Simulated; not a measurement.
SnS2:
```cif
data_S4Sn2
_chemical_formula_sum 'Sn2 S4'
_space_group_name_H-M_alt 'P63mc'
_space_group_IT_number 186
_space_group_name_Hall 'P 6c -2c'
_cell_length_a 3.70227
_cell_length_b 3.70227
_cell_length_c 13.97479
_cell_angle_alpha 90.000
_cell_angle_beta 90.000
_cell_angle_gamma 120.000
loop_
_atom_site_label
_atom_site_type_symbol
_atom_site_symmetry_multiplicity
_atom_site_Wyckoff_symbol
_atom_site_fract_x
_atom_site_fract_y
_atom_site_fract_z
_atom_site_occupancy
Sn1 Sn 2 b 0.66667 0.33333 0.12500 1
S1 S 2 b 0.33333 0.66667 0.23079 1
S2 S 2 a 0.00000 0.00000 0.01921 1
```

Relaxed at zero pressure with PBE in a plane-wave PAW code.

Question: The volume is raised by 6 % and shape and atoms relax at that volume. What pressure results, and how do the axes share the change?

Answer: -0.1 GPa; a 0.0 %, b 0.0 %, c 5.9 %; the energy rises by 0 meV/atom.

Question: Give the new structure.

Answer: 
Space group P6₃mc (No. 186); a = b = 3.7036 Å, c = 14.8025 Å, α = β = 90.00°, γ = 120.00°

| atom | site | symmetry | x | y | z |
|---|---|---|---|---|---|
| Sn | 2b | 3m. | 0.6667 | 0.3333 | 0.1250 |
| S | 2b | 3m. | 0.3333 | 0.6667 | 0.2249 |
| S | 2a | 3m. | 0.0000 | 0.0000 | 0.0251 |

The phase is kept; no other phase was compared at this pressure.

Space group P6_3mc. The first step of the workflow began from a Materials Project structure, measured or hypothetical; the Crystallography Open Database copy checked does not list it. It is not the phase usual at ambient conditions (space group No. 164). Symmetry was held in the PBE relaxation; whether a distortion lowers the energy is not shown. A crystal of weakly bound layers computed without a dispersion correction: the cell and the soft elastic constants depend strongly on that. Spin–orbit coupling is left out wherever it is not named.

Potentials: the later of the program's two PAW sets.
